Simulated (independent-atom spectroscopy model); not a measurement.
**X-ray reflectivity of Ga₂O₃ / Pd / SiO₂**

Model calculation of the specular X-ray reflectivity by Parratt recursion with Névot-Croce roughness and Henke factors; no beam divergence or background; θ is the grazing angle of incidence, not 2θ. Photon energy 8047.8 eV; layers from the top.

| layer | density (g/cm³) | thickness (nm) | roughness of its top (nm) |
| --- | --- | --- | --- |
| Ga₂O₃ | 5.42 | 1.83 | 0.18 |
| Pd | 11.38 | 12.9 | 0.61 |
| SiO₂ | 2.2 | substrate | 0.38 |

| θ (°) | log₁₀ R |
| --- | --- |
| 0.1 | -0.01 |
| 0.15 | -0.02 |
| 0.2 | -0.03 |
| 0.25 | -0.04 |
| 0.3 | -0.05 |
| 0.35 | -0.08 |
| 0.4 | -0.13 |
| 0.45 | -0.25 |
| 0.5 | -0.65 |
| 0.55 | -1.84 |
| 0.6 | -1.45 |
| 0.65 | -1.33 |
| 0.7 | -1.64 |
| 0.75 | -2.47 |
| 0.8 | -3.33 |
| 0.85 | -2.35 |
| 0.9 | -2.24 |
| 0.95 | -2.46 |
| 1 | -3.00 |
| 1.05 | -3.62 |
| 1.1 | -3.18 |
| 1.15 | -3.01 |
| 1.2 | -3.14 |
| 1.25 | -3.51 |
| 1.3 | -3.73 |
| 1.35 | -3.49 |
| 1.4 | -3.38 |
| 1.45 | -3.51 |
| 1.5 | -3.97 |
| 1.55 | -4.65 |
| 1.6 | -3.97 |
| 1.65 | -3.63 |
| 1.7 | -3.60 |
| 1.75 | -3.82 |
| 1.8 | -4.47 |
| 1.85 | -5.60 |
| 1.9 | -4.21 |
| 1.95 | -3.88 |
| 2 | -3.86 |
| 2.05 | -4.09 |
| 2.1 | -4.71 |
| 2.15 | -5.60 |
| 2.2 | -4.52 |
| 2.25 | -4.20 |
| 2.3 | -4.18 |
| 2.35 | -4.40 |
| 2.4 | -4.97 |
| 2.45 | -5.69 |
| 2.5 | -4.85 |
| 2.55 | -4.54 |
| 2.6 | -4.52 |
| 2.65 | -4.74 |
| 2.7 | -5.30 |
| 2.75 | -5.85 |
| 2.8 | -5.15 |
| 2.85 | -4.86 |
| 2.9 | -4.86 |
| 2.95 | -5.08 |
| 3 | -5.62 |
| 3.05 | -5.96 |

The reflectivity stays below one half from 0.5° on. Away from its ends the grid shows 9 minima deeper than 0.02 in log₁₀ R, and log₁₀ R is -6.0 at 3.05°.
